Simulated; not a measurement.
**Data sheet: AlN (DFT)**

AlN:
```cif
data_Al4N4
_chemical_formula_sum 'Al4 N4'
_space_group_name_H-M_alt 'Fm-3m'
_space_group_IT_number 225
_space_group_name_Hall '-F 4 2 3'
_cell_length_a 4.04453
_cell_length_b 4.04453
_cell_length_c 4.04453
_cell_angle_alpha 90.000
_cell_angle_beta 90.000
_cell_angle_gamma 90.000
loop_
_atom_site_label
_atom_site_type_symbol
_atom_site_symmetry_multiplicity
_atom_site_Wyckoff_symbol
_atom_site_fract_x
_atom_site_fract_y
_atom_site_fract_z
_atom_site_occupancy
Al1 Al 4 a 0.00000 0.00000 0.00000 1
N1 N 4 b 0.50000 0.50000 0.50000 1
```
(The calculation used a cell of 2 atoms; values per cell refer to that cell.)

Space group Fm-3m (No. 225), rock salt; conventional cell a = b = c = 4.0445 Å, α = β = γ = 90.00°.

Method: plane-wave PAW PBEsol. The cell and atoms are relaxed at this level. Other levels are named where they apply.

### Cell and energy

```json
{
  "volume_per_atom": "8.27 Å³",
  "density": "4.11 g/cm³",
  "Formation energy from the elements (no fitted shifts)": "-1.36 eV/atom"
}
```

### Electronic structure

```json
{
 "band_gap": "4.55 eV (indirect)",
 "valence_band_maximum": "at Γ",
 "conduction_band_minimum": "at X (3 equivalent valleys)",
 "smallest_direct_gap_on_the_standard_path": "5.64 eV",
 "electron_effective_mass": "0.33, 0.33, 0.58 mₑ (principal values)",
 "Hole effective mass, band 1 of 3 at the edge": "0.91 along [100], 6.1 along [110], 2.1 along [111] (mₑ)",
 "Hole effective mass, band 2 of 3 at the edge": "0.91 along [100], 0.91 along [110], 2.1 along [111] (mₑ)",
 "Hole effective mass, band 3 of 3 at the edge": "0.33 along [100], 0.25 along [110], 0.23 along [111] (mₑ)",
 "HSE06 gap on the PBEsol cell": "6.03 eV"
}
```

### Mechanics

```json
{
 "Bulk modulus (Birch–Murnaghan fit)": "262 GPa",
 "Pressure derivative B′": "4.0",
 "Elastic constants (relaxed ions, GPa)": "C11 = 453, C12 = 168, C44 = 312",
 "mechanical_stability": "stable (all eigenvalues of C positive)",
 "hill_bulk_and_shear_moduli": "263 and 228 GPa",
 "Young's modulus": "530 GPa",
 "Poisson's ratio": "0.16",
 "debye_temperature_from_the_elastic_constants": "1200 K"
}
```

### Dielectric response

```json
{
 "Electronic dielectric constant ε∞ (DFPT)": "5.17",
 "Static dielectric constant ε0 (ions relaxed, cell fixed)": "18.4",
 "Born charges (a third of the trace)": "Al +2.97, N -2.97 e"
}
```

### Phonons

```json
{
 "Highest zone-centre frequency (without LO–TO term)": "463 cm⁻¹",
 "zone_centre_stability": "no imaginary mode at Γ",
 "dynamical_stability_on_the_path": "stable (no imaginary branch)",
 "zero_point_energy": "90.5 meV/atom",
 "Vibrational entropy at 300 K": "10.5 J/(K·mol of atoms)"
}
```

This is a known high-pressure phase of the composition, computed here at zero pressure and temperature. Symmetry was held in the PBEsol relaxation. The volume moved by -16 % from the start of the relaxation. The references are the lowest solids computed at this level, not always the standard phases (solids in place of the gases).

Potentials: the earlier of the program's two PAW sets. The files were generated under PBE; for other functionals the program regenerates the frozen cores, and for LDA and PBEsol the local potential too.
